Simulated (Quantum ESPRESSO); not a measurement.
**Electric field gradients in CaZrF6**

```
CELL_PARAMETERS angstrom
      0.00000     4.26835     4.26835
      4.26835     0.00000     4.26835
      4.26835     4.26835     0.00000
ATOMIC_POSITIONS crystal
  Ca 0.50000 0.50000 0.50000
  Zr 0.00000 0.00000 0.00000
  F  0.76381 0.23619 0.23619
  F  0.23619 0.76381 0.76381
  F  0.23619 0.76381 0.23619
  F  0.76381 0.23619 0.76381
  F  0.23619 0.23619 0.76381
  F  0.76381 0.76381 0.23619
```
The cell comes from the Materials Project (a computed structure). It is CaZrF6 in Fm-3m; whether this form has been observed was not checked. Stability against distortions was not tested. The run has no spin polarisation.

Principal values are ordered |Vxx| ≤ |Vyy| ≤ |Vzz|, η = (Vxx − Vyy)/Vzz, and C_Q = eQVzz/h is given by its size. Cores are frozen. Against all-electron runs on small test molecules, this scheme's |Vzz| missed by −6 to +4 % (−29 % in KF) on F. The structure is static (0 K, no zero-point motion).

Quadrupole moments taken as inputs (sizes, barn, from the tables of PySCF and pymatgen): ⁴³Ca 0.0408, ⁹¹Zr 0.176.

**Question.** What do the calculations give at each independent site (field gradients by the PAW reconstruction of the field gradient on a scalar-relativistic PBE ground state (a modified build of Quantum ESPRESSO, JTH datasets), 22.5 Ha, k-mesh 5×5×5 through Γ)?

**Answer.** 
```json
[
 {"site": "Ca (atom 1)", "site symmetry": "m-3m", "Vzz (10²¹ V/m²)": "0", "η_Q": "–", "∣C_Q∣ (MHz)": "0 (⁴³Ca)"},
 {"site": "Zr (atom 2)", "site symmetry": "m-3m", "Vzz (10²¹ V/m²)": "0", "η_Q": "–", "∣C_Q∣ (MHz)": "0 (⁹¹Zr)"},
 {"site": "F (atoms 3, 4, 5, 6, 7, 8)", "site symmetry": "4mm", "Vzz (10²¹ V/m²)": "4.17", "η_Q": "0.00", "∣C_Q∣ (MHz)": "–"}
]
```
